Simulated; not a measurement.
Na₂S (anti-fluorite, space group No. 225) under volume change, r²SCAN (plane waves, PAW), scaled uniformly.

| V (Å³/atom) | E − E(relaxed) (meV/atom) | P (GPa) | gap on the k-mesh (eV) |
|---|---|---|---|
| 20.934 | 21.1 | 3.55 | 3.44 |
| 21.624 | 8.9 | 2.17 | 3.31 |
| 22.314 | 2.1 | 1.00 | 3.20 |
| 23.004 | 0.0 | 0.00 | 3.09 |
| 23.694 | 1.9 | -0.85 | 2.99 |
| 24.384 | 7.1 | -1.58 | 2.89 |
| 25.075 | 15.3 | -2.20 | 2.80 |

### Question
What does a third-order Birch–Murnaghan fit give for V₀, B₀ and B′?

### Answer
V₀ = 23.01 Å³/atom, B₀ = 30.7 GPa, B′ = 4.3.

### Question
How does the gap respond to pressure near equilibrium?

### Answer
dE_g/d ln V ≈ -3.5 eV, so dE_g/dP = −(dE_g/d ln V)/B₀ ≈ 110 meV/GPa (for the gap sampled on this mesh).

Space group Fm-3m (anti-fluorite). Symmetry was held in the r²SCAN relaxation.

Potentials: the later of the program's two PAW sets.
